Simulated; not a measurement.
BeBr$_{2}$ in space group Ibam (No. 72; Br on 8j, Be on 4a), DFT-PBE with PAW potentials. The conduction-band minimum lies at Γ, with 1 equivalent valley. Second derivatives d²E/dk² of the lowest band at one valley (eV·Å²), along Cartesian directions:

| direction | d²E/dk² |
|---|---|
| [100] | 17.13 |
| [010] | 17.73 |
| [001] | 18.60 |
| [110] | 17.43 |
| [101] | 17.86 |
| [011] | 18.16 |

**Question.** Find the principal effective masses, the density-of-states mass and the conductivity mass.

**Answer.** Off-diagonal terms follow from H_xy = H[110] − (H_xx + H_yy)/2, and m*/mₑ = 7.620 eV·Å² over each eigenvalue: 0.41, 0.43, 0.44. One valley's DOS mass (m₁m₂m₃)^(1/3) = 0.43, conductivity mass 3/(Σ 1/mᵢ) = 0.43 mₑ.

**Question.** What effective density of states Nc follows at 300 K for parabolic valleys?

**Answer.** Nc = 2.509e19 × 1 × (0.43)^(3/2) ≈ 7.1e18 cm⁻³.

The workflow started from an entry of the Crystallography Open Database (COD). Whether it is the stable phase at ambient conditions was not checked. The PBE relaxation kept the symmetry of its start; whether a distortion lowers the energy is not shown. The volume lies over 15 % above that of the usual cell of this phase: another minimum, or an error of the functional. A crystal of weakly bound chains computed without a dispersion correction: the cell and the soft elastic constants depend strongly on that. Scalar-relativistic: spin–orbit coupling is off unless named, which matters more the heavier the elements.

Potentials: the later of the program's two PAW sets.

Edges and masses are those of Kohn–Sham bands, whose gap is no quasiparticle gap.
